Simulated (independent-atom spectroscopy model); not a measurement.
Model calculation of the angle-resolved photoelectron peak ratio of a uniform film on a substrate, with effective attenuation lengths from TPP-2M inelastic mean free paths (nominal band gaps) corrected for elastic scattering by the single-scattering albedo, Dirac-Hartree-Slater cross sections, magic-angle geometry in the dipole approximation. Angles are from the surface normal. Film MoS₂ (4.8 g/cm³) on Al₂O₃ (3.95 g/cm³), photon energy 1486.7 eV, peaks Mo 3p3/2 (film) and O 1s (substrate).

Attenuation lengths: 1.80 nm for the film peak in the film, 1.61 nm for the substrate peak in the film and 2.06 nm in the substrate.

Problem. The model is R = R∞·[1 − exp(−d/(L_f cos θ))]/exp(−d/(L_s cos θ)), with L_f and L_s the lengths of the film and substrate peaks in the film, and R∞ = 0.4659 the ratio of the two bulk signals. How thick is the film?

```
emission angle (°)  film/substrate ratio
                 0                  2.09
                10                  2.16
                20                  2.40
                30                  2.89
                40                  3.92
                45                  4.85
                50                  6.35
                55                  9.02
```

Solution. d = 2.8 nm. At normal emission 1 − exp(−d/L_f) = 0.788 and exp(−d/L_s) = 0.176, which gives R ≈ 2.09.
